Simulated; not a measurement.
Screening note. Surface loss at microwave frequencies, Drude damping in the near infrared and electronic heat conduction all follow from the resistivity and the plasma energy of a metal.

The yardstick is fcc Ag. Frequency 30 GHz, photon energy 0.8 eV, T = 300 K, Lorenz number 2.44×10⁻⁸ WΩ/K². All rows are cubic metals, but for the semimetal LaSb, and were run without spin polarisation.

Methods, by column: resistivity, plasma energy, N(E_F): PBEsol, Boltzmann equation with harmonic phonons, 300 K, mean over directions.

Not checked to be the ambient phase: LaTe (rock salt); LaSb (rock salt); YSe (rock salt). Spin–orbit coupling is left out unless named.

The figures follow from the printed values by these rules: R_s = √(πfμ₀ρ) = 6.283 mΩ × √(f ρ); ħγ = ħε₀ω_p²ρ = 0.1345 meV × (ħω_p)² ρ; quality = ω/γ; κ_e = L₀T/ρ = 732/ρ.

```tsv
crystal	ρ (μΩ·cm)	ħω_p (eV)	N(E_F) (states/eV/atom)	surface resistance (mΩ)	damping ħγ (meV)	Drude quality	electronic κ (W/(m·K))
LaTe (rock salt)	24	4.9	0.79	___	___	___	___
LaSb (rock salt)	41	1.6	0.13	___	___	___	___
fcc Ag, reference	1.6	9.2	0.26	44	18.2	44	460
YSe (rock salt)	30	6.4	0.50	___	___	___	___
```

What belongs in the gaps?


- LaSb (rock salt): R_s = 6.283 × √(30 × 41) = 220 mΩ; ħγ = 0.1345 × 1.6² × 41 = 14.1 meV; Drude quality: 800/14.1 = 57; κ_e = 732/41 = 18 W/(m·K).
- LaTe (rock salt): R_s = 6.283 × √(30 × 24) = 170 mΩ; ħγ = 0.1345 × 4.9² × 24 = 77.5 meV; Drude quality: 800/77.5 = 10; κ_e = 732/24 = 31 W/(m·K).
- YSe (rock salt): R_s = 6.283 × √(30 × 30) = 190 mΩ; ħγ = 0.1345 × 6.4² × 30 = 165 meV; Drude quality: 800/165 = 4.8; κ_e = 732/30 = 24 W/(m·K).

In order of Drude quality, highest first: LaSb (rock salt) (57 ± 11) ≈ fcc Ag (44 ± 8.2), LaTe (rock salt) (10 ± 1.9), YSe (rock salt) (4.8 ± 0.91). The ± follows from allowances picked for this note (resistivity 12 %, plasma energy 4 %, 12 % for the model), carried to first order and added in quadrature; ≈ joins neighbours closer than their two ± added in quadrature. At the edge of that rule, so that a last digit could turn the call: fcc Ag and LaSb (rock salt). On this figure 0 of 3 candidates do clearly better than the reference. LaSb comes level with silver only through its few carriers and so small plasma energy (1.6 against 9.2 eV): it conducts far worse, and its Drude quality doesn't make it a good infrared metal.

Only phonon scattering is included, so films lose more. Interband absorption, often the larger optical loss, is outside the Drude quality. Resistivities move by up to 12 % from half the mesh. The rows are a sample of cubic metals; oxides, V to Ni (no spin in these runs) and Tl, Pb, Bi were not drawn. Limits of the draw: cubic metals without O, V to Ni, Tl, Pb or Bi. As a rule kept out of such tables: 4f compounds, open-shell compounds run without a Hubbard term, cells found unstable in the tests at hand, cells close to a higher symmetry, and runs set to a pressure or over 12 % in volume from the crystal's fullest run.
